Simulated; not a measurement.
**Sr3NbN3: field gradients at two levels of theory**

Cell: a Materials Project structure (computed, not necessarily an observed phase), taken as it stands.

```cif
data_Sr3NbN3
_symmetry_space_group_name_H-M 'P6_3/m'
_symmetry_Int_Tables_number 176
_cell_length_a 7.9672
_cell_length_b 7.9672
_cell_length_c 5.5077
_cell_angle_alpha 90.000
_cell_angle_beta 90.000
_cell_angle_gamma 120.000
loop_
_atom_site_label
_atom_site_type_symbol
_atom_site_symmetry_multiplicity
_atom_site_Wyckoff_symbol
_atom_site_fract_x
_atom_site_fract_y
_atom_site_fract_z
Sr Sr 6 h 0.8822 0.6435 0.2500
Nb Nb 2 c 0.6667 0.3333 0.7500
N N 6 h 0.8645 0.6093 0.7500
```

One atom of each set is listed.

First run. The numbers come from a DFT calculation (PBE, plane waves and PAW, scalar-relativistic, collinear spin, 420 eV cutoff, Γ-centred 4×4×5 k-points, Fermi–Dirac smearing 0.02 eV). Start moments as typed (μB): 2 on each Nb, none on the rest.

| site | V_zz (10²¹ V/m²) | η |
| --- | --- | --- |
| Sr | 9.08 | 0.27 |
| Nb | 26.7 | 0.00 |
| N | 3.20 | 0.82 |

Second run. The same atoms and settings, except that the functional is r2SCAN and the cutoff is 500 eV.

(1) What does the second run give?

Results:

(1) 

```csv
site,V_zz,η,change of V_zz
Sr,9.50,0.21,+0.42
Nb,27.9,0.00,+1.18
N,3.20,0.81,0.00
```

The largest change of V_zz is on Nb, from 26.7 to 27.9. In per cent, |V_zz| changes by +5 on Sr, +4 on Nb, 0 on N (all sites that start above 0.5).

The start moments die out, and the run ends without spin.
For the first run: The largest force is 0.4 eV/Å, so the atoms aren't at the calculated equilibrium and relaxing them would move these values. Without spin–orbit coupling (the program notes it for Nb and Sr) the gradients can shift by some per cent, and by up to a factor of two, as the program warns.
For the second run: The largest force is 0.5 eV/Å, so the atoms aren't at the calculated equilibrium and relaxing them would move these values. The program didn't check the stability of this electronic state in full, so a lower one may lie near. Without spin–orbit coupling (the program notes it for Nb and Sr) the gradients can shift by some per cent, and by up to a factor of two, as the program warns.

Time and hardware: of two timed runs behind this (inputs of 14 atoms), the shorter needed 67 s of wall time and the longer 3.6 min, on one thread of Arm Neoverse V2. Launch command: `dft run input.yaml --threads 1 --pin off --max-ram 3072MiB --backend cpu --events-out ev --progress --plain --runs-dir out`. The hosts were shared, so the times are rough. The program was a development build.
